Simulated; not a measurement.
A starting guess for Nb2GeB2:

```yaml
crystal:
  lattice:
    - [2.94198, 0.00000, 0.00000]
    - [-1.47099, 2.54783, 0.00000]
    - [0.00000, 0.00000, 7.58200]
  atoms:
    - { symbol: Nb, position: [0.33333, 0.66667, 0.69940] }
    - { symbol: Nb, position: [0.33333, 0.66667, 0.30060] }
    - { symbol: Ge, position: [0.00000, 0.00000, 0.00000] }
    - { symbol: B, position: [0.00000, 0.00000, 0.50000] }
    - { symbol: B, position: [0.66667, 0.33333, 0.50000] }
```

What pressure and largest force component does plane-wave PAW r²SCAN find here?

31.5 GPa and 3.23 eV/Å.

Cell and atoms are relaxed under the start's symmetry. What changes?

The volume grows by 8.8 % and the energy changes by -254 meV/atom; space group P-6m2. Structure at the end of this first relaxation, on a coarse k-mesh:
```yaml
crystal:
  lattice:
    - [3.18334, 0.00000, 0.00000]
    - [-1.59167, 2.75686, 0.00000]
    - [0.00000, 0.00000, 7.04668]
  atoms:
    - { symbol: Nb, position: [0.33333, 0.66667, 0.72097] }
    - { symbol: Nb, position: [0.33333, 0.66667, 0.27903] }
    - { symbol: Ge, position: [0.00000, 0.00000, 0.00000] }
    - { symbol: B, position: [0.00000, 0.00000, 0.50000] }
    - { symbol: B, position: [0.66667, 0.33333, 0.50000] }
```

The start of the workflow was typed in or built on a structure type; neither database checked (COD, Materials Project) lists it. Whether it is the stable phase at ambient conditions was not checked. The r²SCAN relaxation kept the symmetry of its start; its stability against distortions is not shown here. No spin polarisation was allowed.

Potentials: the earlier of the program's two PAW sets. The files were generated under PBE; for other functionals the program regenerates the frozen cores, and for LDA and PBEsol the local potential too.
